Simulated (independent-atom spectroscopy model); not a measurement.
Microprobe k-ratios of LiBeBO₃

Material: LiBeBO₃, density 2.423 g/cm³ (from a cell in the Crystallography Open Database). Simulated microprobe data: single-scattering Monte Carlo (8000 tracks, Dirac elastic cross sections, Joy-Luo stopping), k-ratios against notional pure-element standards, absorption on the way out, no fluorescence or Coster-Kronig feeding. H to Be give no line. Absorption of lines under 1 keV comes from tables that are poor there, so their k-ratios are uncertain by tens of per cent; lines near an edge of the matrix are ill-defined too.

Beam 15 keV at normal incidence, take-off angle 40°.

| line | mass share (%) | k-ratio | k / mass fraction | escaping fraction | mean depth (nm) |
| --- | --- | --- | --- | --- | --- |
| B Kα | 14.5 | 0.0242 | 0.17 | 0.05 | 960 |
| O Kα | 64.2 | 0.443 | 0.69 | 0.46 | 930 |

Run: 0.33 s of CPU time on 1 thread of Intel(R) Xeon(R) Processor @ 2.60GHz (shared host), peak memory 0.87 GiB. The time includes the standards where they had not yet been cached.
